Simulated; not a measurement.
With DFT-PBE with PAW potentials, CdTe in the wurtzite structure (P6_3mc) relaxes to a = 4.675 Å, c = 7.665 Å. Cd has 4 nearest neighbours from 2.87 Å (tetrahedral); Te has 4 nearest neighbours from 2.87 Å (tetrahedral). Its formation energy from the elements is -0.46 eV/atom, with no fitted shifts.

It is gapped at this level: 0.62 eV (direct). The valence maximum lies at Γ and the conduction minimum at Γ. The electron mass is 0.054, 0.058, 0.058 mₑ (principal values).

An equation-of-state fit gives a bulk modulus of 34.9 GPa.

The workflow started from a Materials Project entry (that database holds measured and hypothetical structures alike); the Crystallography Open Database copy checked does not list it. It is not the phase usual at ambient conditions (space group No. 216). The cell was relaxed with PBE under the symmetry of its start; its stability against distortions is not shown here. The references are the lowest solids computed at this level, not always the standard phases. Spin–orbit coupling is left out wherever it is not named.

Potentials: the later of the program's two PAW sets.
